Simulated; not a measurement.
The relaxed structure here is a generated cell of La: the first start was made by placing the elements on the sites of a structure type, and the end was not matched to a known phase here, so it may be hypothetical. Known forms of La include space group No. 194.

One stationary structure of La. Space group P4/nmm (No. 129). Computed with PBEsol (plane waves to 420 eV, PAW, scalar-relativistic).

Space group P4/nmm, origin choice 1 (No. 129); a = b = 4.3016 Å, c = 7.2521 Å, α = β = γ = 90.00°

```json
[
 {"atom": "La", "site": "2c", "symmetry": "4mm", "x": "0.5000", "y": "0.0000", "z": "0.3627"},
 {"atom": "La", "site": "2c", "symmetry": "4mm", "x": "0.0000", "y": "0.5000", "z": "0.0973"}
]
```

- Volume per atom: 33.55 Å³
- Band gap: no gap (metallic)
- Density of states at the Fermi level: about 1.6 states/eV/atom (0.05 eV Fermi–Dirac broadening, 11×11×7 k-mesh)
- Shortest distances: La–La 3.34 Å
- k-mesh: 11×11×7

No spin polarisation in the result.

The run could not lose the symmetry of its start: the end is stationary, and may be a saddle point rather than a minimum.

It was reached from a disturbed copy of a I4/mmm (No. 139) cell, against which it lies -0.39 eV/atom.
